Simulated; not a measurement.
# Li2AlPCO7 — quadrupolar parameters

The cell is a Materials Project structure (computed, not necessarily an observed phase), taken as it stands.

Space group P2_1/m (No. 11); a = 5.0194, b = 6.1915, c = 8.3699 Å, β = 93.75°.

```csv
site,Wyckoff,site symmetry,x,y,z
Li,4f,1,0.2259,0.0167,0.7893
Al,2e,m,0.7908,0.2500,0.6543
P,2e,m,0.7233,0.7500,0.5738
C,2e,m,0.7334,0.2500,0.9386
O11,2e,m,0.3033,0.7500,0.9130
O12,2e,m,0.9687,0.2500,0.8794
O13,2e,m,0.5356,0.2500,0.8257
O14,4f,1,0.8104,0.9493,0.6732
O16,2e,m,0.1431,0.2500,0.5895
O17,2e,m,0.4157,0.7500,0.5362
```

One atom of each set is listed.

Computed with an electronic-structure code: DFT, r2SCAN, plane waves and PAW, scalar-relativistic, 500 eV cutoff, Γ-centred 5×4×3 k-points, Fermi–Dirac smearing 0.02 eV.

Conventions: |V_zz| ≥ |V_yy| ≥ |V_xx|, η = (V_xx − V_yy)/V_zz, C_Q = eQV_zz/h.

⁷Li: I = 3/2, Q = -40.10 mb; 27Al: I = 5/2, Q = 146.6 mb; 17O: I = 5/2, Q = -25.58 mb. Quadrupole moments are those of Pyykkö's year-2017 table.

```
site  atoms                                                          first shell  V_zz (10²¹ V/m²)     η  C_Q (MHz)
  Li      4                                                   5 O at 1.97–2.28 Å              0.12  0.93     -0.118
  Al      2                                                   6 O at 1.84–2.03 Å             -0.91  0.51      -3.21
   P      2                                                   4 O at 1.54–1.56 Å             -1.42  0.69          –
   C      2                                                   3 O at 1.27–1.33 Å              3.09  0.27          –
 O11      2                                        1 C at 1.27 Å, 2 Li at 1.97 Å            -13.99  0.77       8.65
 O12      2                        1 C at 1.31 Å, 1 Al at 2.03 Å, 2 Li at 2.11 Å             12.43  0.54      -7.69
 O13      2                        1 C at 1.33 Å, 1 Al at 1.98 Å, 2 Li at 2.13 Å             12.37  0.39      -7.65
 O14      4  1 P at 1.54 Å, 1 Al at 1.87 Å, angle 138°; also 2 Li at 2.28–3.18 Å             10.21  0.21      -6.32
 O16      2       1 P at 1.56 Å, 1 Al at 1.88 Å, angle 136°; also 2 Li at 2.23 Å             10.01  0.27      -6.19
 O17      2       1 P at 1.56 Å, 1 Al at 1.84 Å, angle 132°; also 2 Li at 2.90 Å             10.04  0.36      -6.21
```

At O14, O16 and O17 V_zz points along the shorter of its two bonds, to P (within 9°) in each case. At O12 and O13 V_zz points along its shortest bond, to C (within 7°) in each case. At C V_zz stands upright on the plane through its three neighbours (within 1°).

P, C have no stable isotope with a ground-state quadrupole moment in the table, so no C_Q is given.

At this cell the r2SCAN pressure is -5 GPa, so with r2SCAN the cell would shrink if it were relaxed. The entry's cell may itself be off. The largest force is 1.1 eV/Å, so the atoms aren't at the calculated equilibrium and relaxing them would move these values. With these PAW files V_zz is typically within 2 to 3 % of all-electron values, but misses above 10 % occur on Al, Li.

Cost: the run behind this (24 atoms in its input) took 1.8 min on one thread of Intel Xeon Platinum 8259CL (Skylake/Cascade Lake). Command: `dft run input.yaml --threads 1 --pin off --max-ram 2560MiB --backend cpu --events-out ev --progress --plain --runs-dir out`. The host was shared, so the time is rough. The program was a development build.
